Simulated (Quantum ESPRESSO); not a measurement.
**Band energies of BiTeI**

```
BiTeI
1.0
    4.34332     0.00000     0.00000
   -2.17166     3.76142     0.00000
    0.00000     0.00000     6.80441
Te I Bi
1 1 1
Direct
  0.66667   0.33333   0.66841
  0.33333   0.66667   0.23026
  0.00000   0.00000   0.92064
```

norm-conserving PBEsol (Quantum ESPRESSO, 80 Ry, with spin-orbit coupling); path ΓMKΓALHA,LM,KH; energies in eV from the valence-band maximum.

```
k (1/Å)  point  band 38  band 39  band 40  band 41  band 42  band 43  band 44  band 45
-------  -----  -------  -------  -------  -------  -------  -------  -------  -------
0.00         Γ    -0.73     0.47     0.47     2.05     2.05     2.49     2.49     5.63
0.48              -0.43     0.98     1.11     2.31     2.40     2.94     3.00     4.41
0.84         M    -0.51     0.98     0.98     2.36     2.36     3.74     3.74     3.81
0.96              -0.70     1.18     1.53     2.35     2.64     3.73     3.80     3.96
1.32         K    -1.72     2.54     2.74     3.44     3.82     3.85     3.86     5.78
1.53              -1.42     2.28     2.35     3.25     3.42     3.47     3.52     5.25
1.96              -0.37     0.88     1.14     2.09     2.26     2.59     2.60     5.16
2.28         Γ    -0.73     0.47     0.47     2.05     2.05     2.49     2.49     5.63
2.51              -0.42     0.35     0.35     1.85     1.85     2.31     2.32     5.36
2.74         A    -0.22     0.28     0.28     1.64     1.64     2.14     2.14     5.07
2.95              -0.38     0.80     1.01     2.11     2.25     2.62     2.62     5.31
3.47              -1.18     1.54     1.63     2.24     2.32     3.22     3.22     4.66
3.58         L    -1.15     1.54     1.54     2.23     2.23     3.23     3.23     4.65
3.94              -0.66     1.11     1.48     1.99     2.46     2.82     2.83     5.86
4.06         H    -0.63     1.01     1.45     1.90     2.47     2.76     2.78     6.35
4.41              -0.55     1.33     1.38     2.70     2.84     2.94     3.08     5.19
4.76              -0.31     0.81     1.12     2.33     2.59     2.76     2.81     5.35
5.03         A    -0.22     0.28     0.28     1.64     1.64     2.14     2.14     5.07
5.03         L    -1.15     1.54     1.54     2.23     2.23     3.23     3.23     4.65
5.14              -1.26     1.57     1.59     2.31     2.35     3.11     3.12     4.52
5.49         M    -0.51     0.98     0.98     2.36     2.36     3.74     3.74     3.81
5.49         K    -1.72     2.54     2.74     3.44     3.82     3.85     3.86     5.78
5.95         H    -0.63     1.01     1.45     1.90     2.47     2.76     2.78     6.35
```

The PBEsol gap is direct, 0.18 eV at 91 % of the way from H to A.

So small a PBEsol gap in heavy elements may be inverted, where one-shot corrections to single bands mislead.

Geometry relaxed with PBE+D3(BJ).
